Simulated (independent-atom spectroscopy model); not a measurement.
Calculated: angle-resolved photoelectron peak ratio of a uniform film on a substrate, with effective attenuation lengths from TPP-2M inelastic mean free paths (nominal band gaps) corrected for elastic scattering by the single-scattering albedo, Dirac-Hartree-Slater cross sections, magic-angle geometry in the dipole approximation. Angles are from the surface normal. Film Zr (6.05 g/cm³) on Si (2.33 g/cm³), photon energy 1253.6 eV, peaks Zr 3p3/2 (film) and Si 2s (substrate).

Attenuation lengths: 1.67 nm for the film peak in the film, 1.94 nm for the substrate peak in the film and 2.33 nm in the substrate.

Question: The model is R = R∞·[1 − exp(−d/(L_f cos θ))]/exp(−d/(L_s cos θ)), with L_f and L_s the lengths of the film and substrate peaks in the film, and R∞ = 2.951 the ratio of the two bulk signals. How thick is the film?

| emission angle (°) | film/substrate ratio |
| --- | --- |
| 0 | 21.0 |
| 10 | 21.7 |
| 20 | 24.3 |
| 30 | 29.7 |
| 40 | 41.4 |
| 45 | 52.3 |
| 50 | 70.7 |
| 55 | 105 |

Answer: d = 4.0 nm. At normal emission 1 − exp(−d/L_f) = 0.909 and exp(−d/L_s) = 0.128, which gives R ≈ 21.0.
